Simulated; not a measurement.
**Ac3P4 in the Th3P4-type structure**

Level of theory: DFT, PBE, scalar-relativistic, no spin polarisation; plane waves to 600 eV with PAW datasets, Γ-centred 4×4×4 mesh, 0.05 eV Gaussian smearing. The datasets are the program's generated set soft_2.

```
CELL_PARAMETERS angstrom
-4.57673 4.57673 4.57673
4.57673 -4.57673 4.57673
4.57673 4.57673 -4.57673
ATOMIC_POSITIONS crystal
Ac 0.25000 0.62500 0.37500
Ac 0.75000 0.87500 0.12500
Ac 0.37500 0.25000 0.62500
Ac 0.12500 0.75000 0.87500
Ac 0.62500 0.37500 0.25000
Ac 0.87500 0.12500 0.75000
P 0.16312 0.16312 0.16312
P 0.50000 0.00000 0.33688
P 0.00000 0.33688 0.50000
P 0.33688 0.50000 0.00000
P 0.66312 0.66312 0.66312
P 0.50000 0.00000 0.83688
P 0.83688 0.50000 0.00000
P 0.00000 0.83688 0.50000
```

The start was a prototype's sites filled with these elements, not a measured cell.

The cell has space group I-43d (read at 0.01 Å). In it the stress is -0.03, -0.03, -0.03, 0.00, 0.00, 0.00 GPa and the largest force component 0.007 eV/Å. Each change below starts from this cell, without further relaxation. Stress is in GPa, positive in compression, in the order xx, yy, zz, yz, xz, xy; energies are counted from the cell above and are free energies with the smearing's entropy, which match forces and stress in a metal.

Problem. What happens when atom 12 (P) is moved by 0.20 Å along z?

Solution. The energy changes by 50.6 meV per cell, and the force on it along the shift is -0.484 eV/Å (−F/u = 2.42 eV/Å²). Stress: 0.17, 0.16, -0.21, 0.03, -0.27, -0.01.
```
atom  Fx (eV/Å)      Fy      Fz
 Ac1     -0.017   0.010   0.016
 Ac2      0.038  -0.040   0.042
 Ac3      0.035  -0.186   0.036
 Ac4     -0.046  -0.024   0.172
 Ac5      0.083   0.027   0.020
 Ac6     -0.223   0.112   0.250
  P7     -0.046   0.030  -0.007
  P8     -0.093  -0.118   0.044
  P9      0.043   0.017   0.025
 P10      0.015  -0.022   0.024
 P11      0.021  -0.002   0.013
 P12      0.222   0.167  -0.484
 P13     -0.015   0.000  -0.167
 P14     -0.016   0.028   0.014
```

Problem. What happens when atom 3 (Ac) is moved by 0.05 Å along z?

Solution. The energy changes by 7.1 meV per cell, and the force on it along the shift is -0.285 eV/Å (−F/u = 5.69 eV/Å²). Stress: -0.02, -0.02, -0.01, -0.06, 0.01, 0.00.
```tsv
atom	Fx (eV/Å)	Fy	Fz
Ac1	0.029	-0.024	0.023
Ac2	0.030	0.024	0.022
Ac3	0.000	0.001	-0.285
Ac4	0.003	0.000	0.002
Ac5	-0.025	-0.018	0.020
Ac6	-0.023	0.016	0.019
P7	0.000	-0.011	0.015
P8	-0.027	-0.001	0.018
P9	-0.014	0.024	-0.001
P10	-0.011	-0.012	0.004
P11	0.024	-0.010	0.089
P12	-0.004	-0.042	0.016
P13	0.011	0.032	0.002
P14	0.006	0.023	0.058
```

Problem. What stress follows from an engineering strain of 3 % in xz, atoms carried along?

Solution. 0.01, 0.01, 0.01, 0.00, -0.65, 0.00 GPa; the energy changes by 23.4 meV per cell.
| atom | Fx (eV/Å) | Fy | Fz |
| --- | --- | --- | --- |
| Ac1 | 0.003 | 0.004 | 0.082 |
| Ac2 | -0.003 | 0.004 | -0.082 |
| Ac3 | 0.000 | 0.000 | 0.000 |
| Ac4 | 0.000 | 0.000 | 0.000 |
| Ac5 | -0.082 | 0.004 | -0.003 |
| Ac6 | 0.082 | 0.004 | 0.003 |
| P7 | 0.053 | 0.008 | 0.003 |
| P8 | 0.034 | -0.013 | 0.000 |
| P9 | -0.053 | 0.008 | -0.003 |
| P10 | -0.034 | -0.013 | 0.000 |
| P11 | 0.003 | 0.008 | 0.053 |
| P12 | 0.000 | -0.013 | -0.034 |
| P13 | 0.000 | -0.013 | 0.034 |
| P14 | -0.003 | 0.008 | -0.053 |
The change of the stress over the strain gives a clamped-atom stiffness of about 22 GPa for this component.
In a harmonic crystal the energy would rise by V(½Cε² − σ₀ε), with σ₀ the stress of the unstrained cell, = 23.4 meV, which matches.

Problem. What stress follows from an engineering strain of 1 % in xx, atoms carried along?

Solution. -0.93, -0.54, -0.54, 0.00, 0.00, 0.00 GPa; the energy changes by 11.6 meV per cell.
| atom | Fx (eV/Å) | Fy | Fz |
| --- | --- | --- | --- |
| Ac1 | 0.000 | 0.000 | 0.000 |
| Ac2 | 0.000 | 0.000 | 0.000 |
| Ac3 | 0.000 | 0.027 | 0.000 |
| Ac4 | 0.000 | -0.027 | 0.000 |
| Ac5 | 0.000 | 0.000 | -0.027 |
| Ac6 | 0.000 | 0.000 | 0.027 |
| P7 | -0.027 | 0.021 | 0.022 |
| P8 | 0.027 | -0.021 | 0.022 |
| P9 | 0.027 | 0.021 | -0.022 |
| P10 | -0.027 | -0.021 | -0.022 |
| P11 | -0.027 | 0.022 | 0.021 |
| P12 | 0.027 | -0.022 | 0.021 |
| P13 | -0.027 | -0.022 | -0.021 |
| P14 | 0.027 | 0.022 | -0.021 |
The change of the stress over the strain gives a clamped-atom stiffness of about 91 GPa for this component, a secant value that lies under the elastic constant in tension and over it in compression, by several per cent for each per cent of strain.
In a harmonic crystal the energy would rise by V(½Cε² − σ₀ε), with σ₀ the stress of the unstrained cell, = 11.4 meV, which matches.

Problem. All atoms and the cell are disturbed at random:
```xyz
14
Lattice="-4.5659 4.5706 4.4229 4.6545 -4.7638 4.7047 4.4611 4.6590 -4.6160" Properties=species:S:1:pos:R:3 pbc="T T T"
Ac    3.4086   -0.1020    2.3048
Ac    1.2046   -0.2126    6.8774
Ac    2.2499    3.4623   -0.0238
Ac    6.8242    1.0837    0.1138
Ac    0.0053    2.2122    3.3466
Ac   -0.0638    6.9025    1.0198
P     0.7204    0.6737    0.6915
P    -0.7143    3.8451    0.6001
P     3.7802    0.7161   -0.7355
P     0.7781   -0.7731    3.8201
P     3.0163    2.9893    3.0049
P     1.4200    6.2023   -1.6349
P    -1.4822    1.4399    6.0812
P     6.1511   -1.6444    1.6030
```
Give the energy change, the stress and the forces.

Solution. 154.3 meV per cell; stress 0.39, -0.20, 0.11, 0.95, -0.37, 0.48 GPa.
```
atom  Fx (eV/Å)      Fy      Fz
 Ac1      0.166   0.148   0.057
 Ac2      0.167   0.241  -0.292
 Ac3     -0.024  -0.201  -0.104
 Ac4     -0.062   0.016  -0.516
 Ac5     -0.047   0.089   0.163
 Ac6      0.017  -0.093  -0.020
  P7      0.225   0.168   0.182
  P8     -0.257   0.077   0.276
  P9      0.010  -0.044  -0.009
 P10     -0.005  -0.169   0.150
 P11     -0.119  -0.182   0.058
 P12      0.039  -0.086   0.005
 P13      0.061   0.073   0.055
 P14     -0.170  -0.036  -0.006
```

Spin–orbit coupling, which matters for such heavy elements, is left out.

Cost: 6 timed runs behind this (PBE single point; inputs of 14 atoms) took 24 s to 2.3 min of wall time each (median 70 s), on 8 threads (processor not recorded). The program was a development build.
